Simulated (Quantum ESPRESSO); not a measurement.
```yaml
crystal:
  lattice:
    - [4.41831, 0.00000, 0.00000]
    - [0.00000, 4.41831, 0.00000]
    - [0.00000, 0.00000, 7.28097]
  atoms:
    - { symbol: Ba, position: [0.00000, 0.50000, 0.79500] }
    - { symbol: Ba, position: [0.50000, 0.00000, 0.20500] }
    - { symbol: Cl, position: [0.50000, 0.00000, 0.64864] }
    - { symbol: Cl, position: [0.00000, 0.50000, 0.35136] }
    - { symbol: F, position: [0.00000, 0.00000, 0.00000] }
    - { symbol: F, position: [0.50000, 0.50000, 0.00000] }
```
Geometry: a computed entry of the Materials Project; it was not checked against measured cells. It is BaClF in P4/nmm; whether this form has been observed was not checked. Stability against distortions was not tested.

A lattice sum over point charges, one formal value an element (Ba +2, Cl -1, F -1), with no Sternheimer factor, costs far less than a self-consistent run. Taken along the main axis of each site's self-consistent tensor, it gives:

```
site             V along that axis, point charges (a.u.)
---------------  ---------------------------------------
Ba (atoms 1, 2)                                    0.000
Cl (atoms 3, 4)                                   -0.004
F (atoms 5, 6)                                     0.003
```

Question: How do the values of PBE PAW (JTH datasets; density from pw.x of a modified build of Quantum ESPRESSO, gradients reconstructed from it by a script) compare?

Answer: 
| site | Vzz, PAW (a.u.) | PAW over point charges |
|---|---|---|
| Ba | 0.031 | – |
| Cl | -0.129 | 33 |
| F | 0.022 | – |
  Cores are frozen. Against all-electron runs on small test molecules, this scheme's |Vzz| missed by −3 to −9 % on Cl, −6 to +4 % (−29 % in KF) on F. Ba had no test against all-electron runs. Spin–orbit coupling is left out, a limit on Ba.
